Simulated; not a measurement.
Relaxed As (A7 type, space group R-3m):

```xyz
2
Lattice="1.8917 1.0922 3.3698 -1.8917 1.0922 3.3698 0.0000 -2.1844 3.3698" Properties=species:S:1:pos:R:3 pbc="T T T"
As     0.0000     0.0000     2.3280
As     0.0000     0.0000     7.7814
```

In this cell atom 2 (As, nearest neighbour As at 2.535 Å; its periodic images, 3.78 Å or more away, move with it) is moved by s along Cartesian [110], unit vector (0.707, 0.707, 0.000); all other atoms and the cell stay fixed.

The numbers are results of PBE-D3(BJ) (plane waves to 420 eV, PAW, scalar-relativistic), not measurements. k mesh 9×9×9 (Γ-centred), Fermi-Dirac smearing 0.05 eV. E stands for the smeared free energy. With partly filled bands, energies and forces of such displacements shift with the k mesh and the smearing. As was relaxed with its symmetry unable to fall. The zero of ΔE is the undisplaced structure. The last digit holds for this mesh only.

```
s (Å)   ΔE (meV/cell)
------  -------------
-0.250          139.6
-0.200           86.6
-0.150           47.5
-0.100       withheld
-0.050            4.9
0.000             0.0
0.050             4.6
0.100            17.8
0.150            38.8
0.200            67.1
0.250           104.1
```

Fit a polynomial form (powers 2, 3, 4) to the given rows and predict ΔE at s = -0.100.

Least squares on the 10 given rows: ΔE = (1887)·s² + (-1158)·s³ + (994.6)·s⁴, in meV/cell with s in Å; root-mean-square residual 0.36 meV/cell. At -0.100 the fit gives 20.1 meV/cell; the calculation gives 20.5 meV/cell, so the interpolation is off by -0.4 (-2.0 %). The quadratic term alone would give 18.9 meV/cell.

(For displaced atoms, the force is minus the slope of the energy, and its curvature is a force constant, which sets phonon frequencies.)
